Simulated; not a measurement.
Bi:
```
CELL_PARAMETERS angstrom
      6.43491     0.00000     0.00000
      0.00000     4.49530     0.00000
      0.00000     0.00000     4.49526
ATOMIC_POSITIONS crystal
  Bi 0.72462 0.25000 0.24963
  Bi 0.27538 0.75000 0.75037
  Bi 0.22462 0.25000 0.25037
  Bi 0.77538 0.75000 0.74963
```

Relaxed with LDA. Special points in fractions of this cell's reciprocal vectors: Γ (0.000, 0.000, 0.000); X (0.500, 0.000, 0.000); S (0.500, 0.500, 0.000); Y (0.000, 0.500, 0.000); Z (0.000, 0.000, 0.500); U (0.500, 0.000, 0.500); R (0.500, 0.500, 0.500); T (0.000, 0.500, 0.500).

### Question
List the band energies nearest the Fermi level at these points for DFT-LDA with PAW potentials.

### Answer
In eV from the Fermi level; about four levels below and three above (degenerate sets whole), none deeper than 8.9 eV; points with the same levels are listed once.

| k | below | above |
|---|---|---|
| Γ | -3.25 -3.25 -1.39 -1.38 -1.38 | 2.70 3.26 3.36 3.36 |
| X | -2.47 -2.47 -2.47 -2.47 -1.94 -1.94 | 2.19 2.19 3.47 3.47 |
| S | -0.17 -0.17 -0.17 -0.17 | 0.17 0.17 0.17 0.17 |
| Y | -1.08 -1.08 -0.96 -0.96 | 0.96 0.96 1.16 1.16 |
| U | -0.17 -0.17 -0.17 -0.17 | 0.17 0.17 0.18 0.18 |
| R | -4.46 -4.46 -4.46 -4.46 | 0.13 0.13 0.13 0.13 |
| T | -3.28 -3.28 -3.25 -3.25 | 2.36 2.36 5.14 5.14 |

Space group P4/nmm. The workflow started from a Materials Project entry (that database holds measured and hypothetical structures alike); the Crystallography Open Database copy checked does not list it. It is not the phase usual at ambient conditions (space group No. 166). The LDA relaxation kept the symmetry of its start. At this level the phase is dynamically unstable (imaginary phonons). Point labels and valley counts follow the cell and symmetry of the run, lower than the named group. Scalar-relativistic: spin–orbit coupling is off unless named, which matters more the heavier the elements.

Potentials: the earlier of the program's two PAW sets. The files were generated under PBE; for other functionals the program regenerates the frozen cores, and for LDA and PBEsol the local potential too.
